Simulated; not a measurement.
A distorted cell of hypothetical ZnSe (space group Pnma):

```xyz
8
Lattice="7.4080 0.0000 0.0000 0.0000 4.0781 0.0000 0.0000 0.0000 6.8450" Properties=species:S:1:pos:R:3 pbc="T T T"
Zn     4.7968     3.0586     2.7117
Zn     6.3152     1.0195     6.1342
Zn     2.6112     1.0195     4.1333
Zn     1.0928     3.0586     0.7108
Se     2.2780     3.0586     2.8011
Se     1.4260     1.0195     6.2236
Se     5.1300     1.0195     4.0439
Se     5.9820     3.0586     0.6214
```

Level of theory: PBE (plane waves to 420 eV, PAW, scalar-relativistic). k mesh 5×8×5 (Γ-centred), Fermi-Dirac smearing 0.05 eV. E stands for the smeared free energy. Stress and pressure are positive under compression. ZnSe was placed on the given prototype; in this space group it isn't among the measured cells at hand, so it is a hypothetical phase, unless it forms under other conditions; the measured ambient cells at hand have space group No. 186 or 216. ZnSe was relaxed with its symmetry unable to fall.

**Question.** Give the stress tensor in GPa and the pressure.

**Answer.** 
```
   1.15     0.00     0.00
   0.00     2.55     0.00
   0.00     0.00     2.62
```
The pressure, a third of the trace, is 2.11 GPa.

**Question.** It is the relaxed cell scaled evenly to V/V₀ = 0.952, atoms relaxed where free. What is its energy relative to the relaxed cell?

**Answer.** 8.6 meV/atom.

(A scan under strain: stresses follow from slopes of the energy per volume, elastic moduli from its curvatures.)
